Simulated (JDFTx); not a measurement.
System: YSi(110) (Cmcm bulk; lattice of mp-9972, not re-optimised at this level), 1x1 cell of 12 atoms in 12 planes (Si outermost, slab composition Y6Si6), area 21.86 Å² a face, 11.0 Å between the outermost planes in a cell 27.3 Å high; k mesh 6×4×1, Fermi width 0.01 Ha, no spin polarisation. Whether this polymorph is the ambient one wasn't checked.

Profiles through the double layer of this slab, charged, in CANDLE, water, 1 M NaCl; PBE, GBRV ultrasoft potentials, plane waves to 20/100 Ha, JDFTx (a modified build). z is the height above the outermost atoms, φ the plane-averaged electrostatic potential energy of an electron (zero in the bulk liquid), ρ_b the bound charge of solvent and ions, s the cavity shape function (0 in the solid, 1 in the liquid).

```csv
z (Å),n (e/Å³),s,φ (eV),ρ_b (10⁻³ e/Å³)
0.85,0.0631,0.00,-1.035,-7.36
1.30,0.0251,0.02,-0.418,-5.01
1.76,0.0082,0.09,-0.098,0.34
2.21,0.0025,0.24,-0.041,1.53
2.67,0.0008,0.49,-0.032,0.79
3.12,0.0002,0.73,-0.027,0.24
3.58,0.0001,0.91,-0.023,0.07
4.03,0.0000,0.99,-0.020,0.01
4.49,0.0000,1.00,-0.017,0.00
4.94,0.0000,1.00,-0.015,-0.01
5.40,0.0000,1.00,-0.013,-0.01
5.85,0.0000,1.00,-0.011,-0.01
6.31,0.0000,1.00,-0.009,-0.01
6.76,0.0000,1.00,-0.008,0.00
7.22,0.0000,1.00,-0.007,0.00
7.67,0.0000,1.00,-0.006,0.00
```

Is the electrode positively or negatively charged, and roughly by how much?

Positively: σ = 8.0 μC/cm² per face. The liquid's bound charge is of the opposite sign overall, and far from the surface φ decays with the screening length (3.0 Å).
